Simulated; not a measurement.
### Question
Each is relaxed and computed with r²SCAN (plane waves, PAW). Which is the only one with a gap?
(A) SiRu2, Pnma (Si on 4c, Ru on 4c, Ru on 4c)
(B) SiGe, P4_2/mmc (Ge on 2c, Si on 2e)
(C) Si3N4, I-43d (N on 16c, Si on 12b)
(D) V5Si3, P6_3/mcm (V on 6g, V on 4d, Si on 6g)

### Answer
C, Si3N4, I-43d (N on 16c, Si on 12b). Si3N4: gap 4.74 eV (indirect); V5Si3: metal; SiGe: metal; SiRu2: metal. Spin orders computed, not proven ground states: V5Si3, P6_3/mcm (V on 6g, V on 4d, Si on 6g) ferrimagnetic. Constructed cells (a structure type filled with these elements, in neither database checked): SiGe, P4_2/mmc (Ge on 2c, Si on 2e). Not the usual ambient phase: Si3N4, I-43d (N on 16c, Si on 12b). Standing as an ambient phase not checked: V5Si3, P6_3/mcm (V on 6g, V on 4d, Si on 6g); SiRu2, Pnma (Si on 4c, Ru on 4c, Ru on 4c). All cells were relaxed under the symmetry of their starts (and spin orders); stability against distortions was not tested throughout. Rows with no word on spin ran without spin polarisation. Scalar-relativistic: spin–orbit coupling is off unless named, which matters more the heavier the elements.

Potentials: the later of the program's two PAW sets.
